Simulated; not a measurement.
Input:

Input:
```yaml
crystal:
  lattice:
    - [-5.2935, 0.0, 0.0]
    - [-0.00357, -0.00543, -5.82794]
    - [-2.64277, -4.59318, 0.0]
  atoms:
    - { symbol: Al, position: [0.001572, 0.839704, 0.528155] }
    - { symbol: Al, position: [0.531025, 0.162542, 0.466449] }
    - { symbol: Al, position: [0.473155, 0.495722, 0.002665] }
    - { symbol: O, position: [0.733321, 0.715913, 0.855401] }
    - { symbol: F, position: [0.851237, 0.046941, 0.414365] }
    - { symbol: O, position: [0.412449, 0.380094, 0.731675] }
    - { symbol: F, position: [0.266826, 0.954718, 0.58503] }
    - { symbol: F, position: [0.586534, 0.285271, 0.148547] }
    - { symbol: O, position: [0.143881, 0.619096, 0.267713] }
kpoints:
  mp_grid: { grid: [5, 4, 5] }
basis: { xc_grid: 2 }
hamiltonian:
  xc: pbe
  pseudopotentials: { paw: { folder: ./paw }, kind: paw }
scf:
  occupations: { method: gaussian, width: 0.05 }
relax:
  f_tol: 0.02
  max_steps: 150
  cell: {}
output: { eigenvalues: true }
```

Output (shortened):

```
Pseudopotential: Al, paw, valence charge 3
Pseudopotential: O, paw, valence charge 6
Pseudopotential: F, paw, valence charge 7
Functional definition: PBE
Crystal: 9 atoms, lattice volume = 141.701 Å³
Basis set: ecut = 420 eV, 2777 PW (Γ), exchange–correlation on 72×80×72 points (8 copies of the dense FFT grid, shifted against one another)
Bands: 33, of which v1, the nominal top of the filled ones, is band 24 counted from 1 (23 counted from 0)
Symmetry: 1 space group operations
Space group: P1 (ITA 1), of the structure as read, at distance tolerance 5.2e-5 Å
k-points: 51 of 100 (time reversal used)
SCF 1 converged in 11 iterations: F = -5749.437784 eV  dr2 = 2.68e-8
relax step   1: F+E_penalty+E_count = -5749.43778363 eV  Δ(F+E_penalty+E_count) = +0.000e0 eV  max|allowed force component| = 6.001e0 eV/Å  Δτ_max = 0.0000 Å  P = +0.573 GPa  Ω = 141.701 Å³  (11 SCF iters, dr2 threshold 1.00e-7 eV, accepted)
Crystal: 9 atoms, lattice volume = 141.648 Å³
Basis set: ecut = 420 eV, 2745 PW (Γ), exchange–correlation on 72×80×72 points (8 copies of the dense FFT grid, shifted against one another)
SCF 2 converged in 8 iterations: F = -5750.351547 eV  dr2 = 1.65e-7
relax step   2: F+E_penalty+E_count = -5750.35154651 eV  Δ(F+E_penalty+E_count) = -9.138e-1 eV  max|allowed force component| = 3.779e0 eV/Å  Δτ_max = 0.1217 Å  P = +0.119 GPa  Ω = 141.648 Å³  energy of the carried Pulay correction = +9.059e-5 eV  (8 SCF …
Crystal: 9 atoms, lattice volume = 142.335 Å³
Basis set: ecut = 420 eV, 2761 PW (Γ), exchange–correlation on 72×80×72 points (8 copies of the dense FFT grid, shifted against one another)
SCF 3 converged in 9 iterations: F = -5751.021608 eV  dr2 = 6.53e-8
relax step   3: F+E_penalty+E_count = -5751.02160760 eV  Δ(F+E_penalty+E_count) = -6.701e-1 eV  max|allowed force component| = 4.354e-1 eV/Å  Δτ_max = 0.2000 Å  P = -0.296 GPa  Ω = 142.335 Å³  energy of the carried Pulay correction = -1.084e-3 eV  (9 SCF …
Crystal: 9 atoms, lattice volume = 143.074 Å³
Basis set: ecut = 420 eV, 2791 PW (Γ), exchange–correlation on 72×80×72 points (8 copies of the dense FFT grid, shifted against one another)
SCF 4 converged in 7 iterations: F = -5751.044005 eV  dr2 = 7.77e-7
relax step   4: F+E_penalty+E_count = -5751.04400506 eV  Δ(F+E_penalty+E_count) = -2.240e-2 eV  max|allowed force component| = 2.115e-1 eV/Å  Δτ_max = 0.1554 Å  P = -0.076 GPa  Ω = 143.074 Å³  energy of the carried Pulay correction = -2.341e-3 eV  (7 SCF …
Crystal: 9 atoms, lattice volume = 143.924 Å³
Basis set: ecut = 420 eV, 2809 PW (Γ), exchange–correlation on 72×80×72 points (8 copies of the dense FFT grid, shifted against one another)
SCF 5 converged in 6 iterations: F = -5751.046259 eV  dr2 = 8.30e-7
relax step   5: F+E_penalty+E_count = -5751.04625856 eV  Δ(F+E_penalty+E_count) = -2.253e-3 eV  max|allowed force component| = 6.572e-2 eV/Å  Δτ_max = 0.0478 Å  P = +0.149 GPa  Ω = 143.924 Å³  energy of the carried Pulay correction = -3.778e-3 eV  (6 SCF …
Crystal: 9 atoms, lattice volume = 143.759 Å³
Basis set: ecut = 420 eV, 2807 PW (Γ), exchange–correlation on 72×80×72 points (8 copies of the dense FFT grid, shifted against one another)
SCF 6 converged in 7 iterations: F = -5751.047347 eV  dr2 = 1.06e-8
relax step   6: F+E_penalty+E_count = -5751.04734689 eV  Δ(F+E_penalty+E_count) = -1.088e-3 eV  max|allowed force component| = 1.181e-2 eV/Å  Δτ_max = 0.0244 Å  P = -0.014 GPa  Ω = 143.759 Å³  energy of the carried Pulay correction = -3.500e-3 eV  (7 SCF …
Crystal: 9 atoms, lattice volume = 143.759 Å³
Basis set: ecut = 420 eV, 2807 PW (Γ), exchange–correlation on 72×80×80 points (8 copies of the dense FFT grid, shifted against one another)
SCF 7 converged in 7 iterations: F = -5751.058188 eV  dr2 = 3.49e-11
relax step   7: F+E_penalty+E_count = -5751.05818751 eV  Δ(F+E_penalty+E_count) = -1.084e-2 eV  max|allowed force component| = 1.132e-2 eV/Å  Δτ_max = 0.0000 Å  P = +0.121 GPa  Ω = 143.759 Å³  stress off target by 3.92e-1 GPa  SCF on the basis re-selected at …
Crystal: 9 atoms, lattice volume = 144.908 Å³
Basis set: ecut = 420 eV, 2841 PW (Γ), exchange–correlation on 72×80×80 points (8 copies of the dense FFT grid, shifted against one another)
SCF 8 converged in 7 iterations: F = -5751.056625 eV  dr2 = 3.95e-8
relax step   8: F+E_penalty+E_count = -5751.05662531 eV  Δ(F+E_penalty+E_count) = +1.562e-3 eV  max|allowed force component| = 4.901e-2 eV/Å  Δτ_max = 0.0304 Å  P = -0.182 GPa  Ω = 144.908 Å³  energy of the carried Pulay correction = -2.027e-3 eV  (7 SCF …
Crystal: 9 atoms, lattice volume = 144.507 Å³
Basis set: ecut = 420 eV, 2831 PW (Γ), exchange–correlation on 72×80×80 points (8 copies of the dense FFT grid, shifted against one another)
SCF 9 converged in 6 iterations: F = -5751.057944 eV  dr2 = 1.10e-7
relax step   9: F+E_penalty+E_count = -5751.05794375 eV  Δ(F+E_penalty+E_count) = -1.318e-3 eV  max|allowed force component| = 3.831e-3 eV/Å  Δτ_max = 0.0086 Å  P = +0.006 GPa  Ω = 144.507 Å³  energy of the carried Pulay correction = -1.300e-3 eV  (6 SCF …
Crystal: 9 atoms, lattice volume = 144.507 Å³
SCF 10 converged in 7 iterations: F = -5751.059356 eV  dr2 = 1.02e-11
relax step  10: F+E_penalty+E_count = -5751.05935622 eV  Δ(F+E_penalty+E_count) = -1.412e-3 eV  max|allowed force component| = 3.861e-3 eV/Å  Δτ_max = 0.0000 Å  P = +0.012 GPa  Ω = 144.507 Å³  stress off target by 2.82e-2 GPa  SCF on the basis re-selected at …
SCF converged after 7 iterations
Free energy (F): -5751.059356 eV
Harris-Foulkes:  -5751.059356 eV  (|F-HF|=1.46e-11)
Internal energy: -5751.059356 eV  (E = F + TS)
E sigma→0 (E₀):  -5751.059356 eV
Fermi energy:    2.565413 eV
--- Per-component energies (eV) ---
  E_band       = -337.917156
  E_kinetic    = 1178.805989
  E_local      = -3903.643740  (includes V_loc(G=0)·N_el)
  E_nonlocal   = 448.529327
  E_hartree    = 1480.321272
  E_xc         = -560.225760
  E_vxc        = -659.129882  (∫ρ·V_xc dr)
  E_paw        = -2514.766239  (= ΣΔE_a)
  E_vpaw       = -363.125938  (= ΣTr[D̂ρ^β])
  E_aug_tail   = 0.004474  (compensation charges beyond the density's cutoff)
  E_ewald      = -1880.084680
  E_smearing   =  0.000000  (= −TS)
  E_closure    = 0.000000  (closes the sum)
  Σ components = -5751.059356   (vs F -5751.059356, Δ=0.00e0)
--- Forces (eV/Å), atoms counted from 1 ---
  atom   1  Al     0.00361981     0.00274183     0.00365259
  atom   2  Al    -0.00251357     0.00263766    -0.00168976
  atom   3  Al     0.00194242    -0.00175648     0.00182969
  atom   4  O     -0.00012875    -0.00145967    -0.00236167
  atom   5  F     -0.00237029    -0.00154043     0.00383886
  atom   6  O     -0.00121583    -0.00142954    -0.00386059
  atom   7  F     -0.00065037     0.00006375    -0.00075978
  atom   8  F      0.00072638     0.00118951     0.00017526
  atom   9  O      0.00058771    -0.00044459    -0.00082428
  max |Σ_I F_I| component: 2.49e-6 eV/Å
--- Stress (GPa, compression-positive) ---
        0.003413      -0.001780      -0.000334
       -0.001798       0.027773       0.002531
       -0.000356       0.002544       0.003961
  P = ⅓ Tr σ = 0.0117 GPa (0.117 kbar)
--- Band table (eV; the first three rows and the last of 51) ---
  k-point 0: bands = ["-23.6900", "-23.2894", "-22.9963", "-15.6842", "-15.3052", "-14.9909", "-7.6081", "-6.2162", "-5.9976", "-4.8310", "-4.6787", "-4.3714", "-4.0868", "-3.8157", "-3.5847", "-3.2560", "-2.3818", "-1.7395", "-0.6569", "-0.1962", "-0.1543", …
  k-point 1: bands = ["-23.6887", "-23.2899", "-22.9965", "-15.6547", "-15.3022", "-15.0357", "-7.6092", "-6.2070", "-5.9669", "-4.8538", "-4.6873", "-4.3483", "-4.0515", "-3.8067", "-3.5797", "-3.2332", "-2.3678", "-1.8611", "-0.6944", "-0.2794", "-0.1662", …
  k-point 2: bands = ["-23.6866", "-23.2907", "-22.9966", "-15.5985", "-15.2891", "-15.1248", "-7.6116", "-6.1970", "-5.9133", "-4.8917", "-4.6750", "-4.3227", "-4.0137", "-3.7826", "-3.5708", "-3.1817", "-2.3662", "-2.0515", "-0.7827", "-0.3731", "-0.1030", …
  k-point 50: bands = ["-23.5652", "-23.4287", "-22.9884", "-15.5848", "-15.2920", "-15.1280", "-7.2294", "-6.6983", "-5.8109", "-4.7392", "-4.5521", "-4.4289", "-4.1544", "-3.9220", "-3.6977", "-3.1221", "-2.3522", "-1.9853", "-0.7537", "-0.3998", "-0.1053", …
--- Relaxed structure (8 steps of the walk, 8 accepted, 2 SCFs on fresh bases) ---
  F+E_penalty+E_count = -5751.05935622 eV   max|allowed force component| = 3.861e-3 eV/Å   (the final SCF, on the basis selected at the relaxed cell)
  cell:  # Å, volume = 144.5069 Å³
    - [-5.202596941895946, -0.011730094895111193, 0.05016308570201435]
    - [0.051706902463086526, -0.08703947065411569, -5.757843239606541]
    - [-2.6075650434315056, -4.831281766740725, -0.039052501912896734]
  atoms:
    - { symbol: Al, position: [-0.016804888246097806, 0.7906744018890972, 0.5290318882872478] }
    - { symbol: Al, position: [0.5390982823274751, 0.19176641801504304, 0.48095775329788415] }
    - { symbol: Al, position: [0.458960015428576, 0.5223144775896335, 0.0013455720775000252] }
    - { symbol: O, position: [0.7142171516911187, 0.7475912086536439, 0.8584439634775879] }
    - { symbol: F, position: [0.8453965463281203, 0.017549455736460082, 0.38626035748576765] }
    - { symbol: O, position: [0.4317336053875146, 0.35097140508595726, 0.760173926505391] }
    - { symbol: F, position: [0.27024096415594523, 0.977995070538706, 0.5263038671590655] }
    - { symbol: F, position: [0.6174298305447299, 0.3180459146228233, 0.1634948127067691] }
    - { symbol: O, position: [0.13972849238261884, 0.5830926478686359, 0.29398785900278684] }
```

Cost: roughly 5 core-minutes on shared cores.

The start of the workflow was typed in or built on a structure type; neither database checked (COD, Materials Project) lists it. Its standing as an ambient phase is unchecked. The cell was relaxed with PBE; whether a distortion lowers the energy is not shown.

Potentials: the earlier of the program's two PAW sets.

The program is a plane-wave DFT code.
